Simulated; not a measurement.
RbAlF4:
```xyz
6
Lattice="3.6584 0.0000 0.0000 0.0000 3.6584 0.0000 0.0000 0.0000 6.2669" Properties=species:S:1:pos:R:3 pbc="T T T"
Rb     0.0000     0.0000     0.0000
Al     1.8292     1.8292     3.1334
F      1.8292     1.8292     4.8965
F      1.8292     1.8292     1.3704
F      1.8292     0.0000     3.1334
F      0.0000     1.8292     3.1334
```

Relaxed with r²SCAN. Special points in fractions of this cell's reciprocal vectors: Γ (0.000, 0.000, 0.000); X (0.000, 0.500, 0.000); M (0.500, 0.500, 0.000); Z (0.000, 0.000, 0.500); R (0.000, 0.500, 0.500); A (0.500, 0.500, 0.500).

Q: List the band energies nearest the valence-band maximum at these points for the unnamed program at the r²SCAN level (PAW).

A: In eV from the valence-band maximum; about four levels below and three above (degenerate sets whole), none deeper than 8.9 eV; points with the same levels are listed once.

```
k                          below                    above
-  -----------------------------  -----------------------
Γ  -0.83 -0.83 -0.62 -0.43 -0.43          8.06 9.81 10.76
X         -0.87 -0.76 -0.60 0.00        10.60 10.94 11.22
M  -0.82 -0.82 -0.42 -0.11 -0.11  11.65 11.78 12.55 12.55
Z        -0.77 -0.77 -0.46 -0.46           9.63 9.69 9.91
R        -0.95 -0.70 -0.41 -0.23        10.60 10.61 11.76
A        -1.09 -0.42 -0.01 -0.01  11.38 11.55 12.18 12.18
```

Space group P4/mmm. The workflow started from a Materials Project entry (that database holds measured and hypothetical structures alike); the Crystallography Open Database files this formula in space group No. 123, but the cells were not matched. Whether it is the stable phase at ambient conditions was not checked. The r²SCAN relaxation kept the symmetry of its start; its stability against distortions is not shown here. Spin–orbit coupling is left out wherever it is not named.

Potentials: the later of the program's two PAW sets.
